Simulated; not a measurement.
CH3SH on a (001) slab of WS₂ (R3m (No. 160)), 3 planes, outer planes S (top) and S (bottom), 1 a cell of 77.7 Å², relaxed and still whole (its atoms last):

```yaml
crystal:
  lattice:
    - [9.47161, 0.00000, 0.00000]
    - [-4.73580, 8.20265, 0.00000]
    - [0.00000, 0.00000, 23.38867]
  atoms:
    - { symbol: S, position: [0.44444, 0.22222, 0.34205] }
    - { symbol: S, position: [0.44444, 0.55556, 0.34205] }
    - { symbol: S, position: [0.44444, 0.88889, 0.34205] }
    - { symbol: S, position: [0.77778, 0.22222, 0.34205] }
    - { symbol: S, position: [0.77778, 0.55556, 0.34205] }
    - { symbol: S, position: [0.77778, 0.88889, 0.34205] }
    - { symbol: S, position: [0.11111, 0.22222, 0.34205] }
    - { symbol: S, position: [0.11111, 0.55556, 0.34205] }
    - { symbol: S, position: [0.11111, 0.88889, 0.34205] }
    - { symbol: W, position: [0.22213, 0.11094, 0.40955] }
    - { symbol: W, position: [0.22224, 0.44452, 0.40949] }
    - { symbol: W, position: [0.22229, 0.77799, 0.40962] }
    - { symbol: W, position: [0.55549, 0.11092, 0.40951] }
    - { symbol: W, position: [0.55568, 0.44468, 0.40932] }
    - { symbol: W, position: [0.55560, 0.77772, 0.40938] }
    - { symbol: W, position: [0.88879, 0.11107, 0.40950] }
    - { symbol: W, position: [0.88888, 0.44448, 0.40951] }
    - { symbol: W, position: [0.88893, 0.77781, 0.40941] }
    - { symbol: S, position: [0.44489, 0.22281, 0.47662] }
    - { symbol: S, position: [0.44456, 0.55555, 0.47690] }
    - { symbol: S, position: [0.44473, 0.88864, 0.47687] }
    - { symbol: S, position: [0.77764, 0.22218, 0.47697] }
    - { symbol: S, position: [0.77771, 0.55564, 0.47690] }
    - { symbol: S, position: [0.77772, 0.88876, 0.47690] }
    - { symbol: S, position: [0.11100, 0.22226, 0.47688] }
    - { symbol: S, position: [0.11115, 0.55565, 0.47698] }
    - { symbol: S, position: [0.11073, 0.88880, 0.47700] }
    - { symbol: C, position: [0.28902, 0.15733, 0.62143] }
    - { symbol: S, position: [0.35638, 0.01092, 0.60866] }
    - { symbol: H, position: [0.30229, 0.22882, 0.58292] }
    - { symbol: H, position: [0.15923, 0.08563, 0.63227] }
    - { symbol: H, position: [0.35473, 0.23831, 0.65723] }
    - { symbol: H, position: [0.51238, 0.11994, 0.59462] }
```

Theory: DFT PBE+D3(BJ), scalar-relativistic, plane waves, PAW. Plane waves to 420 eV, a k mesh through Γ of 2×2×1 on the computed 33-atom cell and Gaussian smearing (0.05 eV); no spin polarisation. A dipole correction removes the field between periodic images along c.

It binds with 0.34 eV a molecule against the clean slab and the free molecule (no zero-point or thermal terms); its shortest contact is H–S 2.84 Å. Take first-order desorption with no barrier to adsorption, no reaction on the face and an assumed prefactor of 10^13 s⁻¹.

(1) How long does a molecule stay at 300 K?

(2) Where does its peak lie in a desorption experiment heated at 2 K/s?

(3) Is this physisorption or chemisorption?

Answers

(1) τ = ν⁻¹·exp(E/k_BT) with k_BT = 0.0259 eV: E/k_BT = 13.2, so τ ≈ 5×10^-8 s. At about one hit a site a second (10⁻⁶ mbar) the coverage is near τ × 1 s⁻¹, so a layer needs roughly 2×10^1 mbar.

(2) The peak obeys E/(k_B·T_p²) = (ν/β)·exp(−E/k_BT_p). Solving gives T_p ≈ 129 K (E/k_BT_p = 30.7). An error of 0.1 eV in E moves it by about 38 K, and larger molecules have larger prefactors, which lowers it.

(3) The tightest contact, S–S 3.54 Å, is 1.68 times the sum of covalent radii, and deformation and lateral interaction add up to +0.01 eV; about 0.01 e cross the plane between them. This is physisorption.

The reference crystal is a form of WS2, which isn't its usual structure.

Wall-clock times, where recorded: PBE+D3(BJ) single point (3 runs, 6 to 33 atoms), 3 to 28 s each on 4 threads; PBE+D3(BJ) cell relaxation (3 atoms), 29 s on one thread; PBE+D3(BJ) relaxation (4 runs, 6 to 33 atoms), 10 s to 15 min each on 4 threads. They ran on various AMD EPYC, Arm Neoverse and Intel Xeon processors. Launch command of the longest: `dft run input.yaml --threads 4 --pin off --max-ram 10240MiB --backend cpu --events-out ev --progress --plain --runs-dir out`. The times give a sense of scale, and aren't a controlled comparison. The hosts were shared, so the times are rough. The program was a development build.
